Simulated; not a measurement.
**Calculated ²⁰⁹Bi NMR of the central transition for BiTe**

Cell: a COD entry, ions relaxed with PBE at fixed cell.

Space group P-3m1 (No. 164); a = 4.4220, c = 24.0500 Å, γ = 120.00°.

```csv
site,Wyckoff,site symmetry,x,y,z
Bi1,2c,3m.,0.0000,0.0000,0.1248
Bi3,2d,3m.,0.3333,0.6667,0.2916
Bi5,2d,3m.,0.6667,0.3333,0.4650
Te7,2d,3m.,0.3333,0.6667,0.0536
Te9,2d,3m.,0.6667,0.3333,0.2087
Te11,2c,3m.,0.0000,0.0000,0.3636
```

One atom of each set is listed.

Computed with an electronic-structure code: DFT, r2SCAN, plane waves and PAW, scalar-relativistic, 500 eV cutoff, Γ-centred 11×11×2 k-points, Fermi–Dirac smearing 0.05 eV.

²⁰⁹Bi has I = 9/2 and Q = -516.0 mb (Pyykkö 2018); at 14.1 T its Larmor frequency is ν₀ = 98.2 MHz (from the bare nuclear moment; shielding lowers the observed one by a per cent or two). Only the quadrupole interaction is simulated: positions count from each site's isotropic chemical shift, and shift anisotropy, dipolar and J coupling are left out.

Simulated pattern of one Bi site (static powder, Gaussian broadening 10 kHz):

(offset (kHz), height): (-161.8, 0), (-155.2, 10), (-148.5, 68), (-141.9, 100), (-135.2, 70), (-128.6, 54), (-121.9, 46), (-115.3, 41), (-108.6, 38), (-102.0, 35), (-95.3, 33), (-88.7, 32), (-82.0, 31), (-75.4, 29), (-68.7, 28), (-62.1, 28), (-55.4, 28), (-48.7, 27), (-42.1, 26), (-35.4, 27), (-28.8, 26), (-22.1, 26), (-15.5, 26), (-8.8, 26), (-2.2, 24), (4.5, 21), (11.1, 21), (17.8, 21), (24.4, 22), (31.1, 23), (37.7, 25), (44.4, 26), (51.0, 29), (57.7, 32), (64.3, 38), (71.0, 50), (77.7, 71), (84.3, 49), (91.0, 7), (97.6, 0)

(1) Which |C_Q| and η does the pattern imply?

Answers

(1) The pattern spans 229 kHz before broadening and its centre of gravity is at -44.0 kHz, which fixes P_Q; the places of the horns and steps fix η. That gives P_Q = 55.8 MHz, |C_Q| = 55.8 MHz and η = 0.00, the values that the calculation gives site Bi5 (3 Bi at 3.06 Å, 3 Te at 3.53 Å). The other sites have |C_Q| = 16.8, 40.9 MHz. The sign of C_Q can't be read from the pattern.

An axis of threefold or higher order runs through Bi5, so V_zz lies along it and η is zero.

The largest force is 0.3 eV/Å, so the atoms aren't at the calculated equilibrium and relaxing them would move these values. Spin–orbit coupling is left out, which by the program's warning shifts gradients at and beside heavy atoms such as Bi by some per cent, and by up to a factor of two. Newer work puts Q(²⁰⁹Bi) near −420 mb, which would lower these couplings by about a fifth. With a gap of 0.11 eV under a smearing of 0.05 eV the band edges are partly filled, so small gradients can hang on the smearing and the k-mesh.

The run behind this (12 atoms in its input) took 63 s of wall time on 4 threads of Intel Xeon Platinum 8259CL (Skylake/Cascade Lake), with a peak memory of 3.2 GiB. Launch command: `dft run input.yaml --threads 4 --pin off --max-ram 8192MiB --backend cpu --events-out ev --progress --plain --runs-dir out`. The host was shared with other jobs. The program was a development build.
